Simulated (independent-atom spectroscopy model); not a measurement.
## X-ray reflectivity of NiO / ZnSe / SrTiO₃

Model calculation of the specular X-ray reflectivity by Parratt recursion with Névot-Croce roughness and Henke factors; no beam divergence or background; θ is the grazing angle of incidence, not 2θ. Photon energy 10000 eV; layers from the top.

```tsv
layer	density (g/cm³)	thickness (nm)	roughness of its top (nm)
NiO	6.16	32.8	0.7
ZnSe	4.75	15.1	1
SrTiO₃	5.12	substrate	0.96
```

```
θ (°)  log₁₀ R
 0.07    -0.02
 0.09    -0.02
 0.11    -0.03
 0.13    -0.04
 0.15    -0.05
 0.17    -0.06
 0.19    -0.07
 0.21    -0.08
 0.23    -0.10
 0.25    -0.14
 0.27    -0.22
 0.29    -0.49
 0.31    -0.81
 0.33    -0.95
 0.35    -1.32
 0.37    -1.47
 0.39    -1.37
 0.41    -1.64
 0.43    -2.05
 0.45    -1.86
 0.47    -1.87
 0.49    -2.11
 0.51    -2.33
 0.53    -2.42
 0.55    -2.35
 0.57    -2.32
 0.59    -2.55
 0.61    -2.92
 0.63    -2.77
 0.65    -2.64
 0.67    -2.79
 0.69    -3.07
 0.71    -3.15
 0.73    -3.13
 0.75    -3.11
 0.77    -3.13
 0.79    -3.31
 0.81    -3.59
 0.83    -3.51
 0.85    -3.37
```

The reflectivity stays below one half from 0.29° on. Away from its ends the grid shows 6 minima deeper than 0.02 in log₁₀ R, and log₁₀ R is -3.4 at 0.85°. Above the critical angle this step would barely resolve the fastest fringes.
